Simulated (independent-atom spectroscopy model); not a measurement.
Calculated for a thin film: kinematic factor at the mean atomic weight, Rutherford cross section in the laboratory frame with L'Ecuyer screening, area = atoms × cross section. Energy loss, isotope splitting and nuclear resonances are left out, resolution is ideal, and atoms about as light as the ion give no peak. Conditions: 2.3 MeV ⁴He ions, scattering angle 120°.

Question: Every element of the compound shows at least one peak. Which elements are present, and in what ratio?

```tsv
energy (keV)	relative intensity
711	4.8
1789	82.1
2029	100.0
```

In this model the signal per atom, relative to the largest, is 0.0121 for the peak at 711, 0.274 for the peak at 1789, 1.00 for the peak at 2029.

Answer: Ti₃B₄Mo. Assignments: 711 B, 1789 Ti, 2029 Mo. Intensity over signal per atom gives B 4.8/0.0121 ≈ 400, Ti 82.1/0.274 ≈ 300, Mo 100.0/1.00 ≈ 100, in the ratio 4 : 3 : 1.
